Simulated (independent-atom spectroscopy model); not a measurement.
**X-ray reflectivity of La / SiC**

Model calculation of the specular X-ray reflectivity by Parratt recursion with Névot-Croce roughness and Henke factors; no beam divergence or background; θ is the grazing angle of incidence, not 2θ. Photon energy 8047.8 eV; layers from the top.

| layer | density (g/cm³) | thickness (nm) | roughness of its top (nm) |
| --- | --- | --- | --- |
| La | 6.07 | 6.6 | 0.7 |
| SiC | 3.21 | substrate | 0.71 |

```csv
θ (°),log₁₀ R
0.1,-0.05
0.15,-0.08
0.2,-0.12
0.25,-0.22
0.3,-0.63
0.35,-0.86
0.4,-1.09
0.45,-1.33
0.5,-1.58
0.55,-1.86
0.6,-2.17
0.65,-2.51
0.7,-2.86
0.75,-3.16
0.8,-3.30
0.85,-3.30
0.9,-3.27
0.95,-3.28
1,-3.33
1.05,-3.42
1.1,-3.54
1.15,-3.70
1.2,-3.91
1.25,-4.15
1.3,-4.43
1.35,-4.71
1.4,-4.92
1.45,-4.99
1.5,-4.96
1.55,-4.93
1.6,-4.93
1.65,-4.97
1.7,-5.05
1.75,-5.17
1.8,-5.33
1.85,-5.53
1.9,-5.77
1.95,-6.04
2,-6.32
2.05,-6.55
```

The reflectivity stays below one half from 0.3° on. Away from its ends the grid shows 2 minima deeper than 0.02 in log₁₀ R, and log₁₀ R is -6.6 at 2.05°.
